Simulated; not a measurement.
The relaxed structure here is a generated cell of V: the first start was made by placing the elements on the sites of a structure type, and the end was not matched to a known phase here, so it may be hypothetical. Known forms of V include space group No. 229.

A relaxed structure of V. These are r2SCAN (plane waves to 500 eV, PAW, scalar-relativistic) values and carry that method's errors.

```xyz
4
Lattice="2.6290 0.0000 0.0000 -1.3145 2.2768 0.0000 0.0000 0.0000 9.1495" Properties=species:S:1:pos:R:3 pbc="T T T"
V      0.0000     0.0000     0.0000
V      0.0000     0.0000     4.5747
V      0.0000     1.5179     2.2874
V      1.3145     0.7589     6.8621
```

Task: Find the space group and the Wyckoff positions (tolerance 0.01 Å).

Result: Space group P6₃/mmc (No. 194); a = 2.6290 Å, b = 2.6290 Å, c = 9.1495 Å, α = 90.00°, β = 90.00°, γ = 120.00°

```csv
atom,site,symmetry,x,y,z
V,2a,-3m.,0.0000,0.0000,0.0000
V,2c,-6m2,0.3333,0.6667,0.2500
```

This is the AFLOW prototype A_hP4_194_ac (A3', as in La).

Task: Give the shortest distances between elements (the closest pairs, up to four, under 3.6 Å).

Result: V–V 2.63 Å.

| Property | Value |
|---|---|
| Volume per atom | 13.69 Å³ |
| Density | 6.18 g/cm³ |
| Band gap | no gap (metallic) |
| Density of states at the Fermi level | about 1.4 states/eV/atom (0.05 eV Fermi–Dirac broadening, 20×20×5 k-mesh) |
| Magnetic moment | zero (the starting moments vanished) |

No spin polarisation in the result: the starting moments vanished.

The run could not lower the symmetry of its start; a shaken copy of this end point relaxes with r2SCAN to R-3m (No. 166), 0.24 eV/atom lower.
